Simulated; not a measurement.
Mo₂N:
```cif
data_Mo4N2
_chemical_formula_sum 'Mo4 N2'
_space_group_name_H-M_alt 'P 1'
_space_group_IT_number 1
_cell_length_a 5.01481
_cell_length_b 5.01481
_cell_length_c 5.01481
_cell_angle_alpha 129.809
_cell_angle_beta 129.809
_cell_angle_gamma 73.713
loop_
_space_group_symop_operation_xyz
  'x, y, z'
loop_
_atom_site_label
_atom_site_type_symbol
_atom_site_fract_x
_atom_site_fract_y
_atom_site_fract_z
_atom_site_occupancy
Mo1 Mo 0.98910 0.48910 0.50000 1
Mo2 Mo 0.23910 0.23910 0.00000 1
Mo3 Mo 0.76090 0.76090 0.00000 1
Mo4 Mo 0.51090 0.01090 0.50000 1
N1 N 0.25000 0.75000 0.50000 1
N2 N 0.50000 0.50000 0.00000 1
```

Relaxed with PBE.

Question: Decompose the optical modes at the zone centre into irreducible representations, and say which are infrared and Raman allowed.

Answer: Point group 4/mmm: Γ_opt = A1g + A2u + 2B1g + B2u + 3Eg + 2Eu. Infrared: A2u, Eu. Raman: A1g, B1g, Eg.

Question: Assign frequencies (DFPT, PBE in a plane-wave PAW code).

Answer: B1g 54i, Eg 107, Eu 165, Eg 173, A1g 207, B2u 214, Eu 370, Eg 391, B1g 575, A2u 611 cm⁻¹.

Subscripts of B labels follow the axes of the standard setting.

Space group I4_1/amd (anti-anatase). The workflow started from a Materials Project entry (that database holds measured and hypothetical structures alike); the Crystallography Open Database files this formula in space group No. 141, but the cells were not matched. Its standing as an ambient phase is unchecked. The cell was relaxed with PBE under the symmetry of its start. At this level the phase is dynamically unstable (imaginary phonons). The run is not spin-polarised. As this level gives no gap, phonon frequencies hold no LO–TO term and depend on the k-mesh and smearing (Fermi–Dirac, 0.1 eV here).

Potentials: the later of the program's two PAW sets.
